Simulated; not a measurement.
Relaxed-ion elastic tensor of KNbO3 (cubic perovskite, Pm-3m) in GPa (Voigt order), PBE (plane waves, PAW); density 4.58 g/cm³, 13.06 Å³ per atom.

```csv
,1,2,3,4,5,6
1,380,73.6,73.6,0.0,0.0,0.0
2,73.6,380,73.6,0.0,0.0,0.0
3,73.6,73.6,380,0.0,0.0,0.0
4,0.0,0.0,0.0,93.0,0.0,0.0
5,0.0,0.0,0.0,0.0,93.0,0.0
6,0.0,0.0,0.0,0.0,0.0,93.0
```

Question: Is the crystal mechanically stable?

Answer: Yes: the smallest eigenvalue of C is 93.0 GPa.

Question: Work out the Voigt, Reuss and Hill averages.

Answer: K_V = 176, K_R = 176, K_H = 176; G_V = 117, G_R = 110, G_H = 114 GPa.

Question: Give Young's modulus, Poisson's ratio, Pugh's ratio and the universal anisotropy index.

Answer: E = 9KG/(3K + G) = 281 GPa; ν = 0.23; K/G = 1.55 (brittle by the Pugh limit of 1.75); A_U = 5G_V/G_R + K_V/K_R − 6 = 0.31.

Question: Estimate the sound speeds and the Debye temperature.

Answer: v_l = √((K + 4G/3)/ρ) = 8460 m/s, v_t = √(G/ρ) = 4980 m/s, mean 5520 m/s; Θ = (h/k)(3n/4πV)^(1/3) v_m = 698 K.

Question: Give the Zener ratio and Young's modulus along [100], [110] and [111].

Answer: A = 2C44/(C11 − C12) = 0.61; 1/E = S11 − 2(S11 − S12 − S44/2)Γ with Γ = 0, 1/4, 1/3 gives 356, 259, 237 GPa.

Question: Solve the Christoffel equation for the three sound speeds along [100], [110], [111].

Answer: Eigenvalues of C_ijkl n_j n_l equal ρv². In km/s, slowest first: [100] 4.51, 4.51, 9.11; [110] 4.51, 5.79, 8.36; [111] 5.39, 5.39, 8.09.

This is a known high-temperature phase of the composition, computed here at zero pressure and temperature. The cell was relaxed with PBE under the symmetry of its start. At this level the phase is dynamically unstable (imaginary phonons). The run is not spin-polarised.

Potentials: the later of the program's two PAW sets.
